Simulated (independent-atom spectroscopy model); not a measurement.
Photoelectron survey of LiH₄IO₂

Material: LiH₄IO₂, density 2.672 g/cm³ (from a cell in the Crystallography Open Database). Simulated without chemical shifts from Dirac-Slater cross sections, dipole angular factors and TPP-2M paths; analyser transmission is flat. The TPP-2M gap parameter is set to 0, which shortens the paths if the solid is an insulator. At this photon energy non-dipole terms are ignored and TPP-2M is extrapolated. Listed are full shells bound by more than 14 eV, with kinetic energy above 150 eV and area above 1 % of the strongest (a doublet is listed only if both partners pass the cuts on binding and kinetic energy, and then whole if its stronger partner passes 1 %); Auger lines and the 2s levels of N, O and F are left out, and shallow levels are bands in real solids.

Conditions: photon energy 9251.7 eV, 45° between source and analyser.

| binding energy (eV) | assignment | relative intensity |
| --- | --- | --- |
| 48.9 | I 4d5/2 | 1.3 |
| 50.6 | I 4d3/2 | 0.97 |
| 123.0 | I 4p | 8.6 |
| 186.0 | I 4s | 4.2 |
| 532.0 | O 1s | 3.6 |
| 619.3 | I 3d5/2 | 7.7 |
| 630.8 | I 3d3/2 | 5.6 |
| 875.0 | I 3p3/2 | 26.1 |
| 931.0 | I 3p1/2 | 15.3 |
| 1072.0 | I 3s | 17.7 |
| 4557.0 | I 2p3/2 | 100.0 |
| 4852.0 | I 2p1/2 | 56.5 |
| 5188.0 | I 2s | 46.8 |

Question: How do the shares of the listed intensity compare with the atomic fractions?

Answer: I: 98.8 % of the intensity, 12.5 % of the atoms; O: 1.2 % of the intensity, 25.0 % of the atoms. Subshell cross sections and mean free paths differ from peak to peak. No peak is listed for Li, H (not excited, outside the range or under the cut).
